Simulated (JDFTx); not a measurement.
An input for a modified build of JDFTx (Ti(0001), vacuum; bohr, hartree) and the course of its log:

```
lattice \
  8.6310780508 -4.3155390159 0.0000000000 \
  0.0000000000 7.4747328466 0.0000000000 \
  0.0000000000 0.0000000000 41.0070569044
coords-type Lattice
ion Ti 0.6666666670 0.3333333330 -0.1302414750 1
ion Ti 0.3333333330 0.6666666670 -0.1302414750 1
ion Ti 0.0000000000 0.0000000000 -0.0651207370 0
ion Ti 0.6666666670 0.3333333330 0.0000000000 0
ion Ti 0.3333333330 0.6666666670 0.0000000000 0
ion Ti 0.0000000000 0.0000000000 0.0651207370 0
ion Ti 0.6666666670 0.3333333330 0.1302414750 1
ion Ti 0.3333333330 0.6666666670 0.1302414750 1
ion-species pseudo/ti_pbe_v1.4.upf
elec-cutoff 20 100
elec-ex-corr gga-PBE
coulomb-interaction Slab 001
coulomb-truncation-embed 0 0 0
kpoint-folding 6 6 1
elec-smearing Fermi 0.01
lcao-params 10
elec-n-bands 57
electronic-scf nIterations 100 energyDiffThreshold 1e-07
ionic-minimize nIterations 10 energyDiffThreshold 1e-5 knormThreshold 4e-4
dump-name vac.$VAR
dump End State Ecomponents EigStats BandEigs Forces ElecDensity IonicPositions Fillings Kpoints Dtot
```

```
[the ionic steps are shown, and the last electronic cycles]
IonicMinimize: Iter:   0  F: -466.372695237153494  |grad|_K:  7.447e-03
IonicMinimize: 	Wolfe criterion not satisfied: alpha: 1  (E-E0)/|gdotd0|: -0.991613  gdotd/gdotd0: 0.962819 (taking cubic step)
IonicMinimize: Iter:   1  F: -466.374464250282358  |grad|_K:  6.044e-03  alpha:  3.000e+00  linmin: -7.273e-01
IonicMinimize: Iter:   2  F: -466.378255748639106  |grad|_K:  5.124e-03  alpha:  5.996e-01  linmin: -7.341e-01
IonicMinimize: Iter:   3  F: -466.380787813279539  |grad|_K:  1.774e-03  alpha:  1.796e-01  linmin: -4.348e-01
SCF: Cycle: 98   F: -466.381175482673143   dF: -3.132e-07   |Residual|: 3.267e-05   |deigs|: 7.990e-06
	FillingsUpdate:  mu: -0.142928110  nElectrons: 96.000000
SCF: Cycle: 99   F: -466.381175693658861   dF: -2.110e-07   |Residual|: 2.418e-05   |deigs|: 5.135e-06
SCF: None of the convergence criteria satisfied after 100 iterations.
IonicMinimize: Iter:   4  F: -466.381175693658861  |grad|_K:  3.794e-04  alpha:  1.000e+00  linmin: -1.241e-01
IonicMinimize: Converged (|grad|_K<4.000000e-04).
```

This run gave no converged result. The loop ran out of cycles short of its threshold. It has stalled and not diverged: the last ten energies span 7e-06 Ha, so the total is near its end, but levels, forces and charges aren't shown converged.
